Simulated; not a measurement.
HfO2 (space group Pnma)

```
HfO2
1.0
    5.48554     0.00000     0.00000
    0.00000     3.25577     0.00000
    0.00000     0.00000     6.39680
Hf O
4 8
Direct
  0.75433   0.25000   0.11333
  0.24567   0.75000   0.88667
  0.74567   0.75000   0.61333
  0.25433   0.25000   0.38667
  0.97496   0.75000   0.33855
  0.02504   0.25000   0.66145
  0.52504   0.25000   0.83855
  0.47496   0.75000   0.16145
  0.85930   0.75000   0.92657
  0.14070   0.25000   0.07343
  0.64070   0.25000   0.42657
  0.35930   0.75000   0.57343
```

A phonon eigenvector at Γ is frozen into this cell: atom i moves by Q times the vector below, so Q is the largest atomic displacement, in Å. The cell is held.

| atom | x | y | z |
|---|---|---|---|
| Hf1 | -0.006 | 0.000 | 0.047 |
| Hf2 | 0.006 | 0.000 | -0.047 |
| Hf3 | 0.006 | 0.000 | 0.047 |
| Hf4 | -0.006 | 0.000 | -0.047 |
| O5 | 0.009 | 0.000 | -0.562 |
| O6 | -0.009 | 0.000 | 0.562 |
| O7 | -0.009 | 0.000 | -0.562 |
| O8 | 0.009 | 0.000 | 0.562 |
| O9 | 0.156 | 0.000 | -0.988 |
| O10 | -0.156 | 0.000 | 0.988 |
| O11 | -0.156 | 0.000 | -0.988 |
| O12 | 0.156 | 0.000 | 0.988 |

These are LDA (plane waves to 420 eV, PAW, scalar-relativistic) values and carry that method's errors. k mesh 5×8×4 (Γ-centred), Fermi-Dirac smearing 0.05 eV. The energy includes the smearing's −TS. HfO2 is run without spin polarisation. HfO2 was relaxed with its symmetry unable to fall. Spin-orbit coupling is left out, though Hf is heavy. This structure of HfO2 comes from the Materials Project and wasn't matched to a measured cell, so whether it has been observed is unchecked; the measured ambient cells at hand have space group No. 14 or 225. The zero of ΔE is the undisplaced structure.

| Q (Å) | ΔE (meV/cell) |
|---|---|
| -0.1000 | 513 |
| -0.0833 | 358 |
| -0.0667 | 231 |
| -0.0500 | withheld |
| -0.0333 | 58 |
| -0.0167 | 15 |
| 0.0000 | 0 |
| 0.0167 | 15 |
| 0.0333 | 60 |
| 0.0500 | 137 |
| 0.0667 | 245 |
| 0.0833 | 385 |
| 0.1000 | 559 |

### Question
Fit a polynomial form (powers 2, 3, 4) to the given rows and predict ΔE at Q = -0.0500.

### Answer
Least squares on the 12 given rows: ΔE = (53430)·Q² + (23140)·Q³ + (17160)·Q⁴, in meV/cell with Q in Å; root-mean-square residual 0.2 meV/cell. At -0.0500 the fit gives 131 meV/cell; the calculation gives 131 meV/cell, the same to the digits shown. The quadratic term alone would give 134 meV/cell.

(For displaced atoms, the force is minus the slope of the energy, and its curvature is a force constant, which sets phonon frequencies.)
